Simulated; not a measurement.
A run. Input:

Input:
```yaml
crystal:
  lattice:
    - [4.111227056, 0.0, 0.0]
    - [0.0, 4.111227056, 0.0]
    - [0.0, 0.0, 4.1921615686]
  atoms:
    - { symbol: Sr, position: [0.5, 0.5, 0.5539433216] }
    - { symbol: Zr, position: [0.0, 0.0, 0.0040637462] }
    - { symbol: O, position: [0.0, 0.0, 0.4819806044] }
    - { symbol: O, position: [0.5, 0.0, 0.9520061639] }
    - { symbol: O, position: [0.0, 0.5, 0.9520061639] }
kpoints:
  mp_grid: { grid: [7, 7, 7] }
  band_path:
    path:
      - [[0.0, 0.0, 0.0], [0.0, 0.5, 0.0], [0.5, 0.5, 0.0], [0.0, 0.0, 0.0], [0.0, 0.0, 0.5], [0.0, 0.5, 0.5], [0.5, 0.5, 0.5], [0.0, 0.0, 0.5]]  # Γ-X-M-Γ-Z-R-A-Z
      - [[0.0, 0.5, 0.0], [0.0, 0.5, 0.5]]  # X-R
      - [[0.5, 0.5, 0.0], [0.5, 0.5, 0.5]]  # M-A
      - [VBM, CBM]
    npoints: 12
basis: { xc_grid: 2 }
hamiltonian:
  xc: pbesol
  pseudopotentials: { kind: paw }
scf:
  n_extra_bands: 10
  convergence: { dr2_threshold: 0.0000000001 }
  occupations: { method: fixed }
checkpoint: { write: static.run }
output:
  forces: true
  stress: true
  eigenvalues: true
  cutoff_correction: 700 eV
  dos:
    e_range: [-15.0, 12.0]
    de: 0.05
    nscf_kmesh: { grid: [10, 10, 10] }
    projected: { site_lists: { cell: [O, Sr, Zr] } }
```

Output (shortened):

```
Pseudopotential: Sr, paw, valence charge 10
Pseudopotential: Zr, paw, valence charge 12
Pseudopotential: O, paw, valence charge 6
Functional definition: PBEsol
Crystal: 5 atoms, lattice volume = 70.857 Å³
Basis set: ecut = 420 eV, 1359 PW (Γ), exchange–correlation on 60×60×60 points (8 copies of the dense FFT grid, shifted against one another)
Bands: 30, of which v1, the nominal top of the filled ones, is band 20 counted from 1 (19 counted from 0)
Symmetry: 8 space group operations
Space group: P4mm (ITA 99), of the structure as read, at distance tolerance 4.1e-5 Å
k-points: 40 of 343 (time reversal used)
SCF iter   1: F=—  HF=-9312.371572 eV  |F-HF|=—  |Δ(HF+E_count)|=         —  Δρ=1.52e-2  dr2=1.39e-1  ethr=1.77e-3  ⟨swp⟩=5.1  Hψ=5251  notcnv=0  defer=265
preconditioner: auto → Resta (q_TF=auto, 2.480 Å⁻¹)
SCF iter   2: F=—  HF=-9312.338760 eV  |F-HF|=—  |Δ(HF+E_count)|=   3.28e-2  Δρ=4.14e-3  dr2=7.62e-3  ethr=3.48e-4  ⟨swp⟩=2.0  Hψ=1968  notcnv=0  defer=308
SCF iter   3: F=—  HF=-9312.337114 eV  |F-HF|=—  |Δ(HF+E_count)|=   1.65e-3  Δρ=1.20e-3  dr2=9.06e-4  ethr=1.91e-5  ⟨swp⟩=2.0  Hψ=1710  notcnv=0  defer=315
SCF iter   4: F=—  HF=-9312.337074 eV  |F-HF|=—  |Δ(HF+E_count)|=   4.00e-5  Δρ=4.69e-4  dr2=9.85e-5  ethr=2.27e-6  ⟨swp⟩=2.2  Hψ=1873  notcnv=0  defer=316
SCF iter   5: F=—  HF=-9312.337055 eV  |F-HF|=—  |Δ(HF+E_count)|=   1.93e-5  Δρ=1.35e-4  dr2=8.91e-6  ethr=2.46e-7  ⟨swp⟩=2.0  Hψ=1522  notcnv=0  defer=214
SCF iter   6: F=—  HF=-9312.337060 eV  |F-HF|=—  |Δ(HF+E_count)|=   5.03e-6  Δρ=8.80e-5  dr2=4.51e-6  ethr=2.23e-8  ⟨swp⟩=2.0  Hψ=1655  notcnv=0  defer=139
SCF iter   7: F=—  HF=-9312.337059 eV  |F-HF|=—  |Δ(HF+E_count)|=   1.12e-6  Δρ=1.27e-5  dr2=7.52e-8  ethr=1.13e-8  ⟨swp⟩=2.0  Hψ=1444  notcnv=0  defer=139
SCF iter   8: F=—  HF=-9312.337059 eV  |F-HF|=—  |Δ(HF+E_count)|=   2.50e-7  Δρ=2.50e-6  dr2=4.21e-9  ethr=1.88e-10  ⟨swp⟩=2.0  Hψ=1844  notcnv=0  defer=139
SCF iter  10: F=-9312.337059 eV  HF=-9312.337059 eV  |F-HF|=7.28e-12  |Δ(HF+E_count)|=  3.64e-12  Δρ=1.12e-7  dr2=1.15e-11  ethr=1.00e-12  ⟨swp⟩=12.5  Hψ=6866  notcnv=0
SCF 1 converged in 10 iterations: F = -9312.337059 eV  dr2 = 1.15e-11
NSCF: frozen V_eff on 40 k-points
NSCF: frozen V_eff on 40 k-points
NSCF: frozen V_eff on 40 k-points
NSCF: frozen V_eff on 40 k-points
NSCF: frozen V_eff on 29 k-points
NSCF: frozen V_eff on 12 k-points
NSCF: frozen V_eff on 12 k-points
NSCF: frozen V_eff on 12 k-points
NSCF: frozen V_eff on 12 k-points
NSCF: frozen V_eff on 5 k-points
NSCF: frozen V_eff on 124 k-points
NSCF: frozen V_eff on 126 k-points
SCF converged after 10 iterations
Free energy (F): -9312.337059 eV
Harris-Foulkes:  -9312.337059 eV  (|F-HF|=7.28e-12)
Internal energy: -9312.337059 eV  (E = F + TS)
E sigma→0 (E₀):  -9312.337059 eV
Estimated correction to a cutoff of 700 eV: -0.019993 eV
Fermi energy:    8.803604 eV
--- Per-component energies (eV) ---
  E_band       = -173.176147
  E_kinetic    = 1107.925315
  E_local      = -2313.169737  (includes V_loc(G=0)·N_el)
  E_nonlocal   = 424.816986
  E_hartree    = 736.375595
  E_xc         = -554.461415
  E_vxc        = -637.273706  (∫ρ·V_xc dr)
  E_paw        = -6000.086501  (= ΣΔE_a)
  E_vpaw       = -228.233603  (= ΣTr[D̂ρ^β])
  E_aug_tail   = 0.007366  (compensation charges beyond the density's cutoff)
  E_ewald      = -2714.150598
  E_core_change = 0.405932  (= ΣΔE_core)
  E_smearing   =  0.000000  (= −TS)
  E_closure    =  0.000000  (closes the sum)
  Σ components = -9312.337059   (vs F -9312.337059, Δ=0.00e0)
  [band-id]    e_kinetic+e_local+e_nonlocal+2·e_hartree+e_vxc+e_vpaw+e_augmentation_tail = -173.176189   (vs E_band -173.176147, Δ=-4.24e-5)
--- Forces (eV/Å), atoms counted from 1 ---
  atom   1  Sr     0.00000000     0.00000000    -0.00003795
  atom   2  Zr     0.00000000     0.00000000    -0.00021347
  atom   3  O      0.00000000     0.00000000     0.00011832
  atom   4  O      0.00000000     0.00000000     0.00006426
  atom   5  O      0.00000000     0.00000000     0.00006426
  max |Σ_I F_I| component: 4.57e-6 eV/Å
--- Stress (GPa, compression-positive) ---
       -0.003739       0.000000       0.000000
        0.000000      -0.003739       0.000000
        0.000000       0.000000      -0.011716
  P = ⅓ Tr σ = -0.0064 GPa (-0.064 kbar)
--- Band table (eV; the first three rows and the last of 40) ---
  k-point 0: bands = ["-37.7883", "-24.0361", "-16.0552", "-16.0552", "-16.0523", "-7.7685", "-7.2933", "-7.0960", "-6.0280", "-6.0280", "-5.8620", "6.9130", "7.0296", "7.0296", "7.6484", "7.8003", "7.8003", "8.3845", "8.3845", "8.5864", "12.2286", "12.8029", …
  k-point 1: bands = ["-37.7877", "-24.0349", "-16.1010", "-16.0538", "-16.0538", "-7.8108", "-7.2894", "-6.9322", "-6.0256", "-6.0256", "-5.7922", "6.6818", "6.9626", "6.9626", "7.5356", "7.6088", "7.6088", "8.0276", "8.4422", "8.4422", "12.2899", "13.1705", …
  k-point 2: bands = ["-37.7863", "-24.0320", "-16.2065", "-16.0507", "-16.0507", "-7.9208", "-7.2807", "-6.5152", "-6.0202", "-6.0202", "-5.6486", "5.9730", "6.8013", "6.8013", "7.2074", "7.3037", "7.3075", "7.3075", "8.4992", "8.4992", "12.4400", "14.0293", …
  k-point 39: bands = ["-37.7771", "-24.0088", "-16.3362", "-16.3347", "-16.2694", "-6.8157", "-6.7546", "-6.2520", "-6.0787", "-5.6516", "-5.5820", "5.1076", "5.2350", "5.4142", "5.4686", "5.7009", "5.7161", "8.6394", "8.7687", "8.8009", "15.0024", …
```

Cost: around 60 core-seconds (rough) on shared cores.

The workflow started from a Materials Project entry (that database holds measured and hypothetical structures alike); the Crystallography Open Database copy checked does not list it. COD files the formula under space group No. 62, 63, 221, so this cell is another polymorph or a model. Its standing as an ambient phase is unchecked. Symmetry was held in the PBEsol relaxation. At this level the phase is dynamically unstable (imaginary phonons). No spin polarisation was allowed. Spin–orbit coupling is left out wherever it is not named.

Potentials: the later of the program's two PAW sets.

The program is a plane-wave DFT code.
